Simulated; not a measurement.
Input file for the program:

Input:
```yaml
crystal:
  lattice:
    - [4.7185347455, 0.0, 0.0]
    - [0.0, 6.0594761011, 0.0]
    - [0.0, 0.0, 5.2100801935]
  atoms:
    - { symbol: Mo, position: [0.2458698461, 0.8772919585, 0.0792528835] }
    - { symbol: Mo, position: [0.7541301539, 0.1227080415, 0.9207471165] }
    - { symbol: Mo, position: [0.2541301539, 0.6227080415, 0.5792528835] }
    - { symbol: Mo, position: [0.7458698461, 0.3772919585, 0.4207471165] }
    - { symbol: Mo, position: [0.7458698461, 0.6227080415, 0.9207471165] }
    - { symbol: Mo, position: [0.2541301539, 0.3772919585, 0.0792528835] }
    - { symbol: Mo, position: [0.7541301539, 0.8772919585, 0.4207471165] }
    - { symbol: Mo, position: [0.2458698461, 0.1227080415, 0.5792528835] }
    - { symbol: C, position: [0.5, 0.8780264708, 0.75] }
    - { symbol: C, position: [0.5, 0.1219735292, 0.25] }
    - { symbol: C, position: [0.0, 0.6219735292, 0.25] }
    - { symbol: C, position: [0.0, 0.3780264708, 0.75] }
kpoints:
  mp_grid: { grid: [9, 7, 8] }
hamiltonian:
  xc: r2scan
  pseudopotentials: { paw: { folder: ./paw }, kind: paw }
scf:
  occupations: { method: gaussian, width: 0.05 }
relax:
  f_tol: 0.002
  max_steps: 60
  cell: { stress_tol: 0.015 }
output: { eigenvalues: true }
```

Output (shortened):

```
Pseudopotential: Mo, paw, valence charge 14
Pseudopotential: C, paw, valence charge 4
Functional definition: r2SCAN
Crystal: 12 atoms, lattice volume = 148.966 Å³
Basis set: ecut = 500 eV, 3781 PW (Γ), exchange–correlation on 144×180×160 points (64 copies of the dense FFT grid, shifted against one another)
Bands: 77, of which v1, the nominal top of the filled ones, is band 64 counted from 1 (63 counted from 0)
Symmetry: 8 space group operations
Space group: Pbcn (ITA 60), of the structure as read, at distance tolerance 5.3e-5 Å
k-points: 100 of 504
SCF 1 converged in 9 iterations: F = -40749.268513 eV  dr2 = 1.48e-8
relax step   1: F+E_penalty+E_count = -40749.26851292 eV  Δ(F+E_penalty+E_count) = +0.000e0 eV  max|allowed force component| = 4.666e-2 eV/Å  Δτ_max = 0.0000 Å  P = -0.016 GPa  Ω = 148.966 Å³  (9 SCF iters, dr2 threshold 1.00e-7 eV, accepted)
Crystal: 12 atoms, lattice volume = 148.860 Å³
Basis set: ecut = 500 eV, 3769 PW (Γ), exchange–correlation on 144×180×160 points (64 copies of the dense FFT grid, shifted against one another)
SCF 2 converged in 6 iterations: F = -40749.270628 eV  dr2 = 1.29e-7
relax step   2: F+E_penalty+E_count = -40749.27062769 eV  Δ(F+E_penalty+E_count) = -2.115e-3 eV  max|allowed force component| = 3.738e-2 eV/Å  Δτ_max = 0.0074 Å  P = +0.126 GPa  Ω = 148.860 Å³  energy of the carried Pulay correction = +2.871e-5 eV  (6 SCF …
Crystal: 12 atoms, lattice volume = 148.878 Å³
SCF 3 converged in 6 iterations: F = -40749.271395 eV  dr2 = 2.83e-8
relax step   3: F+E_penalty+E_count = -40749.27139480 eV  Δ(F+E_penalty+E_count) = -7.671e-4 eV  max|allowed force component| = 1.042e-2 eV/Å  Δτ_max = 0.0030 Å  P = +0.025 GPa  Ω = 148.878 Å³  energy of the carried Pulay correction = +2.391e-5 eV  (6 SCF …
Crystal: 12 atoms, lattice volume = 148.909 Å³
SCF 4 converged in 5 iterations: F = -40749.271433 eV  dr2 = 3.97e-9
relax step   4: F+E_penalty+E_count = -40749.27143345 eV  Δ(F+E_penalty+E_count) = -3.865e-5 eV  max|allowed force component| = 1.868e-3 eV/Å  Δτ_max = 0.0008 Å  P = -0.034 GPa  Ω = 148.909 Å³  energy of the carried Pulay correction = +1.538e-5 eV  (5 SCF …
Crystal: 12 atoms, lattice volume = 148.884 Å³
SCF 5 converged in 5 iterations: F = -40749.271444 eV  dr2 = 3.39e-10
relax step   5: F+E_penalty+E_count = -40749.27144385 eV  Δ(F+E_penalty+E_count) = -1.040e-5 eV  max|allowed force component| = 7.138e-4 eV/Å  Δτ_max = 0.0002 Å  P = +0.019 GPa  Ω = 148.884 Å³  energy of the carried Pulay correction = +2.231e-5 eV  (5 SCF …
Crystal: 12 atoms, lattice volume = 148.894 Å³
SCF 6 converged in 4 iterations: F = -40749.271442 eV  dr2 = 7.41e-10
relax step   6: F+E_penalty+E_count = -40749.27144159 eV  Δ(F+E_penalty+E_count) = +2.262e-6 eV  max|allowed force component| = 7.571e-5 eV/Å  Δτ_max = 0.0000 Å  P = -0.004 GPa  Ω = 148.894 Å³  energy of the carried Pulay correction = +1.943e-5 eV  (4 SCF …
Crystal: 12 atoms, lattice volume = 148.894 Å³
SCF 7 converged in 4 iterations: F = -40749.271425 eV  dr2 = 3.35e-12
relax step   7: F+E_penalty+E_count = -40749.27142549 eV  Δ(F+E_penalty+E_count) = +1.610e-5 eV  max|allowed force component| = 8.102e-5 eV/Å  Δτ_max = 0.0000 Å  P = -0.004 GPa  Ω = 148.894 Å³  stress off target by 6.36e-3 GPa  SCF on the basis re-selected at …
SCF converged after 4 iterations
Stability not checked: this state was not tested for a lower state beside it, because too few of the mixer's solves of this state at the end of the SCF gave a …
Free energy (F): -40749.271425 eV
Harris-Foulkes:  -40749.271425 eV  (|F-HF|=2.18e-11)
Internal energy: -40749.262723 eV  (E = F + TS)
E sigma→0 (E₀):  -40749.267074 eV
Entropy (-TS):   -0.008703 eV (-0.725 meV/atom)
Fermi energy:    19.887032 eV
--- Per-component energies (eV) ---
  E_band       = -547.202579
  E_kinetic    = 3718.544138
  E_local      = -6682.763423  (includes V_loc(G=0)·N_el)
  E_nonlocal   = 1272.803378
  E_hartree    = 2268.848976
  E_xc         = -1554.348956
  E_vxc        = -2221.380317  (∫ρ·V_xc dr)
  E_paw        = -26229.348827  (= ΣΔE_a)
  E_vpaw       = -1316.087522  (= ΣTr[D̂ρ^β])
  E_aug_tail   = 0.000210  (compensation charges beyond the density's cutoff)
  E_vtau       = 143.983028  (kinetic-family band-sum trace: ∫τ·v_τ [+ j·A + Jᵃ·Aᵃ] dr)
  E_ewald      = -13541.129515
  E_core_change = -1.868704  (= ΣΔE_core)
  E_smearing   = -0.008703  (= −TS)
  E_closure    =  0.000000  (closes the sum)
  Σ components = -40749.271425   (vs F -40749.271425, Δ=0.00e0)
--- Forces (eV/Å), atoms counted from 1 ---
  atom   1  Mo     0.00008102     0.00002549     0.00006750
  atom   2  Mo    -0.00008102    -0.00002549    -0.00006750
  atom   3  Mo    -0.00008102    -0.00002549     0.00006750
  atom   4  Mo     0.00008102     0.00002549    -0.00006750
  atom   5  Mo     0.00008102    -0.00002549    -0.00006750
  atom   6  Mo    -0.00008102     0.00002549     0.00006750
  atom   7  Mo    -0.00008102     0.00002549    -0.00006750
  atom   8  Mo     0.00008102    -0.00002549     0.00006750
  atom   9  C      0.00000000    -0.00005278     0.00000000
  atom  10  C      0.00000000     0.00005278     0.00000000
  atom  11  C      0.00000000     0.00005278     0.00000000
  atom  12  C      0.00000000    -0.00005278     0.00000000
  max |Σ_I F_I| component: 2.17e-18 eV/Å
--- Stress (GPa, compression-positive) ---
       -0.006363       0.000000       0.000000
        0.000000      -0.003953       0.000000
        0.000000       0.000000      -0.001561
  P = ⅓ Tr σ = -0.0040 GPa (-0.040 kbar)
--- Band table (eV; the first three rows and the last of 100) ---
  k-point 0: bands = ["-43.5974", "-43.4684", "-43.4633", "-43.4506", "-43.4287", "-43.4090", "-43.4055", "-43.3990", "-17.5750", "-17.3700", "-17.2020", "-17.1775", "-17.1254", "-17.1100", "-17.0699", "-17.0225", "-16.9723", "-16.9401", "-16.8804", …
  k-point 1: bands = ["-43.5930", "-43.4700", "-43.4678", "-43.4513", "-43.4270", "-43.4089", "-43.4056", "-43.3987", "-17.5661", "-17.3457", "-17.2604", "-17.1376", "-17.1070", "-17.1047", "-17.1018", "-17.0176", "-16.9926", "-16.9739", "-16.8661", …
  k-point 2: bands = ["-43.5801", "-43.4873", "-43.4659", "-43.4533", "-43.4222", "-43.4084", "-43.4059", "-43.3992", "-17.5410", "-17.3317", "-17.2777", "-17.1420", "-17.1224", "-17.0996", "-17.0581", "-17.0506", "-17.0475", "-16.9750", "-16.8468", …
  k-point 99: bands = ["-43.4674", "-43.4674", "-43.4584", "-43.4584", "-43.4462", "-43.4462", "-43.4399", "-43.4399", "-17.3622", "-17.3622", "-17.3197", "-17.3197", "-17.1057", "-17.1057", "-17.0738", "-17.0738", "-16.8596", "-16.8596", "-16.8481", …
--- Relaxed structure (6 steps of the walk, 6 accepted, 1 SCFs on fresh bases) ---
  F+E_penalty+E_count = -40749.27142549 eV   max|allowed force component| = 8.102e-5 eV/Å   (the final SCF, on the basis selected at the relaxed cell)
  cell:  # Å, volume = 148.8943 Å³
    - [4.723844915801059, 0.0, 0.0]
    - [0.0, 6.048614389633233, 0.0]
    - [0.0, 0.0, 5.211065636753379]
  atoms:
    - { symbol: Mo, position: [0.24480445681013427, 0.8785019763401065, 0.07961320348127461] }
    - { symbol: Mo, position: [0.7551955431898658, 0.12149802365989376, 0.9203867965187256] }
    - { symbol: Mo, position: [0.2551955431898657, 0.6214980236598938, 0.5796132034812748] }
    - { symbol: Mo, position: [0.7448044568101342, 0.3785019763401063, 0.4203867965187256] }
    - { symbol: Mo, position: [0.7448044568101342, 0.6214980236598938, 0.9203867965187256] }
    - { symbol: Mo, position: [0.2551955431898657, 0.3785019763401063, 0.07961320348127461] }
    - { symbol: Mo, position: [0.7551955431898658, 0.8785019763401065, 0.4203867965187256] }
    - { symbol: Mo, position: [0.24480445681013427, 0.12149802365989376, 0.5796132034812748] }
    - { symbol: C, position: [0.5, 0.8774595850076867, 0.7500000000000002] }
    - { symbol: C, position: [0.5, 0.12254041499231326, 0.25000000000000006] }
    - { symbol: C, position: [0.0, 0.6225404149923134, 0.25000000000000006] }
    - { symbol: C, position: [0.0, 0.3774595850076868, 0.7500000000000002] }
```

Cost: roughly 15 core-minutes on shared cores.

The first step of the workflow began from a Materials Project structure, measured or hypothetical; the Crystallography Open Database files this formula in space group No. 60, but the cells were not matched. Its standing as an ambient phase is unchecked. The cell was relaxed with r²SCAN under the symmetry of its start; its stability against distortions is not shown here. The run is not spin-polarised. Spin–orbit coupling is left out wherever it is not named.

Potentials: the earlier of the program's two PAW sets. The files were generated under PBE; for other functionals the program regenerates the frozen cores, and for LDA and PBEsol the local potential too.

The program is a plane-wave DFT code.
